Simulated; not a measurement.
# Si5Te and its competing phases

Level of theory: DFT PBE, scalar-relativistic, plane waves, PAW. All cells share a 420 eV cutoff and Γ-centred k meshes spaced at most about 0.3 Å⁻¹ (about 0.25 or finer for metals, 2π included). No spin polarisation.

Energies over the elements count from the elements' standard structures at the same level, with no fitted energy shifts.

These are static total energies at zero pressure. Spin–orbit coupling, which can matter for Te, is left out. The reference form of Te is held partly by dispersion forces, which this level lacks.

The competitors are the elements and 2 reference phases of this chemical system (from databases or known types: SiTe, SiTe2), relaxed at the same level; other known phases may be missing.

The candidate was reached from: random cell.

```cif
data_structure
_symmetry_space_group_name_H-M 'P6/mmm'
_symmetry_Int_Tables_number 191
_cell_length_a 8.2553
_cell_length_b 8.2553
_cell_length_c 2.6041
_cell_angle_alpha 90.000
_cell_angle_beta 90.000
_cell_angle_gamma 120.000
_cell_volume 153.69
loop_
_atom_site_label
_atom_site_type_symbol
_atom_site_symmetry_multiplicity
_atom_site_Wyckoff_symbol
_atom_site_fract_x
_atom_site_fract_y
_atom_site_fract_z
_atom_site_occupancy
Si1 Si 3 f 0.50000 0.00000 0.00000 1
Si2 Si 2 c 0.33333 0.66667 0.00000 1
Te1 Te 1 a 0.00000 0.00000 0.00000 1
```

Task: Where does it stand against these competitors?

Result: Not stable. Its formation energy is 0.749 eV/atom. The lowest competing mixture at this composition is this:

```
phase  space group   source  share of atoms  ΔE_f (eV/atom)
   Si            -  element          0.8333         -0.0007
   Te            -  element          0.1667           0.000
```

The lowest database cell of Si (-0.0007) lies slightly below the reference, hence the non-zero entry.

The mixture lies at -0.001 eV/atom, and the candidate lies 0.75 eV/atom above it. The candidate matches no cell in the subsets of the Crystallography Open Database and the Materials Project at hand. The margin is far too high for a likely synthesis. It holds Si–Si nets (shortest 2.38 Å) and Te–Te chains (shortest 2.60 Å).
